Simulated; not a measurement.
The relaxed structure here is a generated cell of Pb: the first start was made by placing the elements on the sites of a structure type, and the end was not matched to a known phase here, so it may be hypothetical. Known forms of Pb include space group No. 225.

The end point of a relaxation of Pb. Space group R-3m (No. 166). Calculation: r2SCAN (plane waves to 500 eV, PAW, scalar-relativistic).

```xyz
1
Lattice="2.1375 1.2341 2.0889 -2.1375 1.2341 2.0889 0.0000 -2.4682 2.0889" Properties=species:S:1:pos:R:3 pbc="T T T"
Pb     0.0000     0.0000     0.0000
```

```json
{
  "volume_per_atom": "33.06 Å³",
  "density": "10.41 g/cm³",
  "band_gap": "zero (metallic)",
  "Density of states at the Fermi level": "about 0.57 states/eV/atom (0.05 eV Fermi–Dirac broadening, 15×15×15 k-mesh)",
  "shortest_distances": "Pb–Pb 3.23 Å",
  "k-mesh": "15×15×15"
}
```

Band energies at high-symmetry points (eV from the Fermi level; labels of this space group; no spin-orbit coupling), from −5 eV up to 3.7 eV:

```csv
point,energies
Γ,–
T,-4.43 -1.40 1.03 1.03
H2,-1.14 0.70 0.90
H0,-1.14 0.70 0.90
L,-4.21
S0,-2.50 -1.26
S2,-2.50 -1.26
F,-2.62 -1.21
```

No spin polarisation in the result.

The run could not lose the symmetry of its start, so the end can be a saddle point.
